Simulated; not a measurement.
Given:

Starting cell, Ti2N (anti-rutile):

```
Ti2N
1.0
    9.72235     0.00000     0.00000
    4.86117     4.86117     0.00000
    0.00000     0.00000     2.97960
Ti N
8 4
Direct
  0.29698   0.20302   0.50000
  0.79698   0.20302   0.50000
  0.70302   0.79698   0.50000
  0.20302   0.79698   0.50000
  0.00000   0.29698   0.00000
  0.50000   0.29698   0.00000
  0.00000   0.70302   0.00000
  0.50000   0.70302   0.00000
  0.00000   0.50000   0.50000
  0.50000   0.50000   0.50000
  0.00000   0.00000   0.00000
  0.50000   0.00000   0.00000
```

The atoms are displaced by Q × the pattern below (from a DFPT mode at M = (0.5, 0.5, 0.0), largest move 1; Q in Å), at fixed cell. It is one choice among 2 degenerate patterns. (q is in reciprocal vectors of the primitive cell; the cell shown is doubled to hold the pattern.)

```json
[
 {"atom": "Ti1", "x": "-0.967", "y": "0.253", "z": "0.000"},
 {"atom": "Ti2", "x": "0.967", "y": "-0.253", "z": "0.000"},
 {"atom": "Ti3", "x": "-0.967", "y": "0.253", "z": "0.000"},
 {"atom": "Ti4", "x": "0.967", "y": "-0.253", "z": "0.000"},
 {"atom": "Ti5", "x": "0.157", "y": "-0.947", "z": "0.000"},
 {"atom": "Ti6", "x": "-0.157", "y": "0.947", "z": "0.000"},
 {"atom": "Ti7", "x": "0.157", "y": "-0.947", "z": "0.000"},
 {"atom": "Ti8", "x": "-0.157", "y": "0.947", "z": "0.000"},
 {"atom": "N9", "x": "-0.876", "y": "0.262", "z": "0.000"},
 {"atom": "N10", "x": "0.876", "y": "-0.262", "z": "0.000"},
 {"atom": "N11", "x": "0.106", "y": "-0.842", "z": "0.000"},
 {"atom": "N12", "x": "-0.106", "y": "0.842", "z": "0.000"}
]
```

Computed with LDA (plane waves to 420 eV, PAW, scalar-relativistic). k mesh 10×10×16 (Γ-centred), Fermi-Dirac smearing 0.05 eV. E stands for the smeared free energy. With partly filled bands, energies and forces of such displacements shift with the k mesh and the smearing. The PAW data are the program's earlier set. Ti2N is run without spin polarisation. Ti2N was relaxed with its symmetry unable to fall. ΔE is measured from the undisplaced structure.

The scan covers Q from -0.100 to 0.100 Å in 13 points.

Q: Is this a single well or a double well?

A: A single well with its minimum at or next to zero displacement.

Q: Which space group does the distorted structure have?

A: P2/m (No. 10), lowered from P4_2/mnm.

Q: What is the energy change at Q = 0.100 Å?

A: 391 meV/cell.

Q: What harmonic wavenumber does the curvature at Q = 0 give?

A: 226 cm⁻¹.

(For displaced atoms, the force is minus the slope of the energy, and its curvature is a force constant, which sets phonon frequencies.)
